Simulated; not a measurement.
C (Fd-3m), relaxed with PBE (plane waves, PAW): a = b = c = 9.6401 Å, α = β = γ = 90.00°.

```
Quantity              Result
--------------------  ------
gap (eV)                3.76
B₀ by P(V) fit (GPa)     371
```

Question: The same phase is relaxed and computed with r²SCAN in the same code. What are the cell and these values now?

Answer: a = b = c = 9.611 Å, α = β = γ = 90.00°.

gap (eV): 3.96
B₀ by P(V) fit (GPa): 386

Not the usual ambient phase: C, Fd-3m (C on 8b, C on 32e, C on 96g). All cells were relaxed under the symmetry of their starts (and spin orders); stability against distortions was not tested throughout.

Potentials: the later of the program's two PAW sets.

The program is a plane-wave DFT code.
